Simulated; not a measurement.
CdTe (zinc blende, F-43m) under volume change, PBEsol (plane waves, PAW), scaled uniformly.

```json
[
 {"V (Å³/atom)": "31.091", "E − E(relaxed) (meV/atom)": "42.8", "P (GPa)": "4.89", "gap on the k-mesh (eV)": "0.93"},
 {"V (Å³/atom)": "32.116", "E − E(relaxed) (meV/atom)": "17.9", "P (GPa)": "2.97", "gap on the k-mesh (eV)": "0.83"},
 {"V (Å³/atom)": "33.141", "E − E(relaxed) (meV/atom)": "4.2", "P (GPa)": "1.36", "gap on the k-mesh (eV)": "0.74"},
 {"V (Å³/atom)": "34.166", "E − E(relaxed) (meV/atom)": "0.0", "P (GPa)": "0.00", "gap on the k-mesh (eV)": "0.65"},
 {"V (Å³/atom)": "35.191", "E − E(relaxed) (meV/atom)": "[?]", "P (GPa)": "[?]", "gap on the k-mesh (eV)": "[?]"},
 {"V (Å³/atom)": "36.216", "E − E(relaxed) (meV/atom)": "[?]", "P (GPa)": "[?]", "gap on the k-mesh (eV)": "[?]"},
 {"V (Å³/atom)": "37.241", "E − E(relaxed) (meV/atom)": "30.2", "P (GPa)": "-2.90", "gap on the k-mesh (eV)": "0.40"}
]
```

**Question.** What belongs in the gaps?

**Answer.** 
- 35.191, E − E(relaxed) (meV/atom): 3.7
- 35.191, P (GPa): -1.14
- 35.191, gap on the k-mesh (eV): 0.56
- 36.216, E − E(relaxed) (meV/atom): 14.2
- 36.216, P (GPa): -2.10
- 36.216, gap on the k-mesh (eV): 0.48

**Question.** What does a third-order Birch–Murnaghan fit give for V₀, B₀ and B′?

**Answer.** V₀ = 34.17 Å³/atom, B₀ = 41.3 GPa, B′ = 4.8.

**Question.** How does the gap respond to pressure near equilibrium?

**Answer.** dE_g/d ln V ≈ -2.9 eV, so dE_g/dP = −(dE_g/d ln V)/B₀ ≈ 70 meV/GPa (for the gap sampled on this mesh).

The cell was relaxed with PBEsol under the symmetry of its start. Spin–orbit coupling is left out wherever it is not named.

Potentials: the earlier of the program's two PAW sets. The files were generated under PBE; for other functionals the program regenerates the frozen cores, and for LDA and PBEsol the local potential too.
